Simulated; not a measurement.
AlAu$_{4}$ in space group P2_13 (No. 198; Al on 4a, Au on 4a, Au on 12b) at seven volumes, the unnamed program at the PBEsol level (PAW), atoms relaxed in a fixed cubic cell at each. One row is withheld.

```
V (Å³/atom)  P (GPa)
-----------  -------
15.091         19.55
15.589         11.73
16.086          5.29
16.584          0.00
17.081         -4.31
17.579             ?
18.076        -10.51
```

**Question.** Fit the shown pressures and predict the withheld one.

**Answer.** P = (3/2)B₀(x^(7/2) − x^(5/2))[1 + (3/4)(B′ − 4)(x − 1)] with x = (V₀/V)^(2/3). Least squares on the six rows gives V₀ = 16.585 Å³/atom, B₀ = 158 GPa, B′ = 5.84. At V = 17.579, x = 0.9619 and P = -7.76 GPa. The run itself gave -7.79 GPa.

The first step of the workflow began from a Materials Project structure, measured or hypothetical; the Crystallography Open Database files this formula in space group No. 198, but the cells were not matched. Whether it is the stable phase at ambient conditions was not checked. The cell was relaxed with PBEsol under the symmetry of its start; whether a distortion lowers the energy is not shown. Spin–orbit coupling is left out wherever it is not named.

Potentials: the later of the program's two PAW sets.
